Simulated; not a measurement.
With PBEsol (plane waves, PAW), ScAl$_{3}$N$_{4}$ in the hexagonal phase (P-6m2; Pearson symbol hP8) relaxes to a = 3.436 Å, c = 8.364 Å. Al on 2i has 5 nearest neighbours from 1.98 Å (trigonal bipyramidal); Al on 1a has 5 nearest neighbours from 1.98 Å (trigonal bipyramidal); N on 1e has 5 nearest neighbours from 1.98 Å (trigonal bipyramidal). Against the elements it lies at -1.42 eV/atom, with no fitted shifts.

It is gapped at this level: 2.59 eV (indirect). The valence maximum lies at Γ and the conduction minimum at H (2 equivalent valleys). The screened hybrid HSE06 puts the gap at 3.89 eV. The hole mass is 0.25, 0.91, 0.91 mₑ (principal values).

An equation-of-state fit gives a bulk modulus of 196 GPa. The relaxed-ion elastic constants in GPa are C11 = 287, C12 = 179, C13 = 126, C33 = 334, C44 = 177. The elastic constants imply a Debye temperature near 801 K. Perturbation theory gives ε∞ = 5.42 (xx = yy), 5.72 (zz). Letting the ions move raises it to ε0 = 10.7 (xx = yy), 39.3 (zz). Born charges are Al +2.75 to +2.81, N -3.18 to -2.80, Sc +3.35 e. Without the LO–TO term the highest mode at Γ lies at 742 cm⁻¹.

The start of the workflow was typed in or built on a structure type; neither database checked (COD, Materials Project) lists it. Its standing as an ambient phase is unchecked. The cell was relaxed with PBEsol under the symmetry of its start; whether a distortion lowers the energy is not shown. The run is not spin-polarised. The references are the lowest solids computed at this level, not always the standard phases (solids in place of the gases).

Potentials: the earlier of the program's two PAW sets. The files were generated under PBE; for other functionals the program regenerates the frozen cores, and for LDA and PBEsol the local potential too.
